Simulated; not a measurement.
**AcTe (antiNiAs structure)**

The computed numbers are results of LDA, scalar-relativistic (no spin polarisation) in a plane-wave PAW code at 600 eV, 8×8×4 k-mesh, Gaussian smearing of 0.05 eV; PAW files: the program's generated set soft_2.

```
Ac Te
1.0
     4.49418    0.00000    0.00000
    -2.24709    3.89208    0.00000
     0.00000    0.00000    8.07408
Ac Te
2 2
Direct
  0.33333 0.66667 0.25000
  0.66667 0.33333 0.75000
  0.00000 0.00000 0.00000
  0.00000 0.00000 0.50000
```

This is a trial structure made by placing the elements on a prototype's sites, so it needn't be the stable form.

Cell and atoms are those of this level's equilibrium.

The cell has space group P6_3/mmc (read at 0.01 Å). In it the stress is -0.03, -0.03, 0.06, 0.00, 0.00, 0.00 GPa, so the shape isn't fully relaxed, and the largest force component 0.000 eV/Å. Each change below starts from this cell, without further relaxation. Stress is in GPa, positive in compression, in the order xx, yy, zz, yz, xz, xy; energies are counted from the cell above and are free energies with the smearing's entropy, which match forces and stress in a metal.

Task: What happens when atom 3 (Te) is moved by 0.08 Å along x?

Result: The energy changes by 16.8 meV per cell, and the force on it along the shift is -0.420 eV/Å (−F/u = 5.25 eV/Å²). Stress: 0.02, 0.00, 0.15, -0.07, 0.00, 0.00.
| atom | Fx (eV/Å) | Fy | Fz |
| --- | --- | --- | --- |
| Ac1 | 0.198 | -0.013 | 0.024 |
| Ac2 | 0.198 | 0.013 | -0.024 |
| Te3 | -0.420 | 0.000 | 0.000 |
| Te4 | 0.023 | 0.000 | 0.000 |
In a harmonic crystal the energy would rise by −½F·u = ½ × 5.25 × 0.08² eV = 16.8 meV, which matches.

Task: What stress follows from an engineering strain of 3 % in xx, atoms carried along?

Result: -2.39, -0.85, -1.40, 0.00, 0.00, 0.00 GPa; the energy changes by 32.6 meV per cell.
| atom | Fx (eV/Å) | Fy | Fz |
| --- | --- | --- | --- |
| Ac1 | 0.000 | 0.125 | 0.000 |
| Ac2 | 0.000 | -0.125 | 0.000 |
| Te3 | 0.000 | 0.000 | 0.000 |
| Te4 | 0.000 | 0.000 | 0.000 |
The change of the stress over the strain gives a clamped-atom stiffness of about 79 GPa for this component, a secant value that lies under the elastic constant in tension and over it in compression, by several per cent for each per cent of strain.
In a harmonic crystal the energy would rise by V(½Cε² − σ₀ε), with σ₀ the stress of the unstrained cell, = 32.0 meV, which matches.

For elements this heavy, spin–orbit coupling would shift levels and gaps; it isn't included here.

Time and hardware: 3 timed runs behind this (LDA single point; inputs of 4 atoms) needed 23 to 44 s of wall time each, on 4 threads (processor not recorded). The program was a development build.
